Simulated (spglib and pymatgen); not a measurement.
Gd(AlSi)2 in P-3m1

Space group P-3m1 (No. 164); a = b = 4.186 Å, c = 6.674 Å, α = β = 90.00°, γ = 120.00°

```json
[
 {"atom": "Gd", "site": "1a", "symmetry": "-3m.", "x": "0.0000", "y": "0.0000", "z": "0.0000"},
 {"atom": "Al", "site": "2d", "symmetry": "3m.", "x": "0.6667", "y": "0.3333", "z": "0.3585"},
 {"atom": "Si", "site": "2d", "symmetry": "3m.", "x": "0.3333", "y": "0.6667", "z": "0.2631"}
]
```

Question: Expand the sites to the full conventional cell.

Answer: 5 atoms, in fractional coordinates:

```tsv
atom	x	y	z
Gd	0.0000	0.0000	0.0000
Al	0.3333	0.6667	0.6415
Al	0.6667	0.3333	0.3585
Si	0.3333	0.6667	0.2631
Si	0.6667	0.3333	0.7369
```

Coordinates from mp-8651 of the Materials Project (computed, not measured). (spglib and pymatgen; tolerance 0.01 Å.)
